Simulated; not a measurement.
ZrCl2:
```cif
data_Cl2Zr
_chemical_formula_sum 'Zr1 Cl2'
_space_group_name_H-M_alt 'P 1'
_space_group_IT_number 1
_cell_length_a 6.57996
_cell_length_b 6.57996
_cell_length_c 6.57996
_cell_angle_alpha 29.356
_cell_angle_beta 29.356
_cell_angle_gamma 29.356
loop_
_space_group_symop_operation_xyz
  'x, y, z'
loop_
_atom_site_label
_atom_site_type_symbol
_atom_site_fract_x
_atom_site_fract_y
_atom_site_fract_z
_atom_site_occupancy
Zr1 Zr 0.99993 0.99993 0.99993 1
Cl1 Cl 0.57768 0.57768 0.57768 1
Cl2 Cl 0.75550 0.75550 0.75550 1
```

Relaxed with LDA.

Decompose the optical modes at the zone centre into irreducible representations, and say which are infrared and Raman allowed.

Point group 3m: Γ_opt = 2A1 + 2E. Infrared: A1, E. Raman: A1, E.

Assign frequencies (DFPT, LDA (plane waves, PAW); without the LO–TO term).

E 211, E 277, A1 282, A1 356 cm⁻¹.

Space group R3m. The workflow started from a Materials Project entry (that database holds measured and hypothetical structures alike); the Crystallography Open Database files this formula in space group No. 160, but the cells were not matched. Whether it is the stable phase at ambient conditions was not checked. The LDA relaxation kept the symmetry of its start; of distortions, only those at the zone centre were tested. No spin polarisation was allowed. A crystal of weakly bound layers computed without a dispersion correction: the cell and the soft elastic constants depend strongly on that.

Potentials: the later of the program's two PAW sets.
